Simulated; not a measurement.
Ge$_{2}$H:
```xyz
6
Lattice="4.0665 0.0000 0.0000 -2.0332 3.5217 0.0000 0.0000 0.0000 41.0000" Properties=species:S:1:pos:R:3 pbc="T T F"
Ge     2.0332     1.1739    18.4776
Ge     0.0000     0.0000    19.2648
Ge     0.0000     0.0000    21.7352
Ge     0.0000     2.3478    22.5224
H      2.0332     1.1739    16.9200
H      0.0000     2.3478    24.0800
```
Free-standing layer in the xy plane with vacuum along z and no interaction between images.

Relaxed with PBE.

### Question
All from the unnamed program at the PBE level (PAW), unless another level is named. Give the electron affinity (Kohn–Sham).

### Answer
4.05 eV.

### Question
What about the hole effective mass with spin–orbit coupling, in the valley at Γ?

### Answer
0.067 mₑ.

### Question
Predict the hole effective mass, in the valley at Γ.

### Answer
band 1: 0.62 mₑ; band 2: 0.041 mₑ.

Space group P-3m1 (diamond (111) sheet of 2 bilayers). The layer was typed in or built on a layer type; whether it exists free-standing was not checked. Symmetry was held in the PBE relaxation; whether a distortion lowers the energy is not shown. Spin–orbit coupling is left out wherever it is not named.

Potentials: the later of the program's two PAW sets.

Edges and masses are those of Kohn–Sham bands, whose gap is no quasiparticle gap.
